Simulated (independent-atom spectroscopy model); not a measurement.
# X-ray reflectivity of Pt / B₄C / Si

Model calculation of the specular X-ray reflectivity by Parratt recursion with Névot-Croce roughness and Henke factors; no beam divergence or background; θ is the grazing angle of incidence, not 2θ. Photon energy 8047.8 eV; layers from the top.

```
layer  density (g/cm³)  thickness (nm)  roughness of its top (nm)
   Pt            20.71            44.6                       0.32
  B₄C             2.34            1.76                       0.59
   Si             2.33       substrate                       0.59
```

| θ (°) | log₁₀ R |
| --- | --- |
| 0.07 | -0.01 |
| 0.09 | -0.01 |
| 0.11 | -0.02 |
| 0.13 | -0.02 |
| 0.15 | -0.02 |
| 0.17 | -0.03 |
| 0.19 | -0.03 |
| 0.21 | -0.03 |
| 0.23 | -0.04 |
| 0.25 | -0.04 |
| 0.27 | -0.05 |
| 0.29 | -0.05 |
| 0.31 | -0.06 |
| 0.33 | -0.06 |
| 0.35 | -0.07 |
| 0.37 | -0.07 |
| 0.39 | -0.08 |
| 0.41 | -0.09 |
| 0.43 | -0.10 |
| 0.45 | -0.11 |
| 0.47 | -0.12 |
| 0.49 | -0.14 |
| 0.51 | -0.16 |
| 0.53 | -0.20 |
| 0.55 | -0.25 |
| 0.57 | -0.35 |
| 0.59 | -0.50 |
| 0.61 | -0.65 |
| 0.63 | -0.78 |
| 0.65 | -0.92 |
| 0.67 | -0.98 |
| 0.69 | -1.15 |
| 0.71 | -1.20 |
| 0.73 | -1.22 |
| 0.75 | -1.42 |
| 0.77 | -1.46 |
| 0.79 | -1.40 |
| 0.81 | -1.57 |
| 0.83 | -1.75 |
| 0.85 | -1.62 |
| 0.87 | -1.64 |
| 0.89 | -1.90 |
| 0.91 | -1.95 |
| 0.93 | -1.78 |
| 0.95 | -1.85 |
| 0.97 | -2.14 |
| 0.99 | -2.15 |
| 1.01 | -1.96 |
| 1.03 | -2.02 |
| 1.05 | -2.32 |

The reflectivity stays below one half from 0.57° on. Away from its ends the grid shows 4 minima deeper than 0.02 in log₁₀ R, and log₁₀ R is -2.3 at 1.05°.
